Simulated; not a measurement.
Is this AlGa2 structure stable?

It was reached by relaxing an invented guess, and it needn't be the stable form of this composition.

Theory: DFT PBE, scalar-relativistic, plane waves, PAW. The final run on the 3-atom cell used 420 eV, a Γ-centred 12×12×16 mesh, 0.10 eV smearing and no spin polarisation.

```
Al Ga
1.0
     4.76769    0.00000    0.00000
    -2.38385    4.12894    0.00000
     0.00000    0.00000    2.77418
Al Ga
1 2
Cartesian
  0.0000 0.0000 0.0000
  0.0000 2.7526 1.3871
  2.3838 1.3763 1.3871
```

The zero of energy is the elements' standard structures at the same level; no fitted shifts are applied.

Task: These tests were run: energy against the elements; phonons at Γ. What do they show?

Result:

```tsv
test	result
energy against the elements	+0.08 eV/atom
phonons at Γ	lowest optical mode 14 cm⁻¹
```

It fails one test: energy against the elements. It may still be a metastable minimum.

The run for the phonons used a 12×12×16 k mesh and Fermi–Dirac smearing of 0.15 eV.

Wall times, where recorded: PBE single point (3 atoms), 1.1 s; PBE cell relaxation (3 runs, 3 atoms), 14 to 62 s each; PBE phonon run, 2.8 min. They ran on one thread of Arm Neoverse V2. This isn't a like-for-like benchmark. The hosts were shared with other jobs. The program was a development build.
